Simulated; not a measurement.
Relaxed candidate structures of ZnCu₂SnSe₄:

A. R3, hexagonal axes (No. 146), hR8; a = 7.6255 Å, b = 7.6255 Å, c = 12.6121 Å, α = 90.00°, β = 90.00°, γ = 120.00°; Cu 3a (0.000, 0.000, 0.410); Cu 3a (0.000, 0.000, 0.617); Se 9b (0.056, 0.650, 0.178); Se 3a (0.000, 0.000, 0.806); Sn 3a (0.000, 0.000, 0.206); Zn 3a (0.000, 0.000, 0.000)

B. P4/mmm (No. 123), tP8; a = b = 5.449 Å, c = 5.503 Å, α = β = γ = 90.00°; Cu 2e (0.000, 0.500, 0.500); Se 1a (0.000, 0.000, 0.000); Se 2f (0.000, 0.500, 0.000); Se 1c (0.500, 0.500, 0.000); Sn 1b (0.000, 0.000, 0.500); Zn 1d (0.500, 0.500, 0.500)

C. R-3m, hexagonal axes (No. 166), hR8; a = 4.455 Å, b = 4.455 Å, c = 30.728 Å, α = 90.00°, β = 90.00°, γ = 120.00°; Cu 6c (0.000, 0.000, 0.319); Se 6c (0.000, 0.000, 0.122); Se 6c (0.000, 0.000, 0.242); Sn 3a (0.000, 0.000, 0.000); Zn 3b (0.000, 0.000, 0.500)…

D. Fmm2 (No. 42), oF32; a = 7.372 Å, b = 7.464 Å, c = 16.136 Å, α = β = γ = 90.00°; Cu 8b (0.250, 0.250, 0.018); Se 8d (0.333, 0.000, 0.100); Se 8b (0.250, 0.250, 0.371); Sn 4a (0.000, 0.000, 0.790); Zn 4a (0.000, 0.000, 0.383)

E. I-4 (No. 82), tI16; a = b = 5.7636 Å, c = 11.5260 Å, α = β = γ = 90.00°; Cu 2a (0.000, 0.000, 0.000); Cu 2c (0.000, 0.500, 0.250); Zn 2d (0.500, 0.000, 0.250); Sn 2b (0.000, 0.000, 0.500); Se 8g (0.260, 0.269, 0.370)

Put the candidates in order of energy per atom, lowest first, for PBE (plane waves to 420 eV, PAW, scalar-relativistic).

E (reference), D (+0.27 eV/atom), A (+0.49 eV/atom), B (+0.54 eV/atom), C (+0.60 eV/atom)

A stannite-type cell (I-42m), almost level in energy with E, is left out. Each run could gain symmetry but not lose that of its start, so entries can be saddle points. From databases, or of a type measured for this composition: I-4, tI16; the others are generated cells (placed on structure types, drawn at random, substituted or restacked) that were not matched to a known phase here. Static energies at zero pressure. Each cell has its own k-point mesh; energy differences are given only to the digits this allows. No spin polarisation in the result.
